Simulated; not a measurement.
With PBEsol in a plane-wave PAW code, SnSb in the rock salt structure (Fm-3m) relaxes to a = 6.085 Å. Sn has 6 nearest neighbours from 3.04 Å (octahedral); Sb has 6 nearest neighbours from 3.04 Å (octahedral). Against the elements it lies at -0.020 eV/atom, with no fitted shifts.

Electronic character: metallic (no gap). Gap from PBEsol with spin–orbit coupling: none (metallic).

The bulk modulus is 59.7 GPa. The relaxed-ion elastic constants in GPa are C11 = 139, C12 = 19.4, C44 = 14.6. The elastic constants imply a Debye temperature near 213 K. The highest mode at Γ lies at 10.3 meV.

The workflow started from an entry of the Crystallography Open Database (COD), which files this formula under 2 space groups. Its standing as an ambient phase is unchecked. Symmetry was held in the PBEsol relaxation; of distortions, only those at the zone centre were tested. As this level gives no gap, shear constants depend on the k-mesh and smearing (Fermi–Dirac, 0.1 eV here). The references are the lowest solids computed at this level, not always the standard phases. Spin–orbit coupling is left out wherever it is not named.

Potentials: the later of the program's two PAW sets.
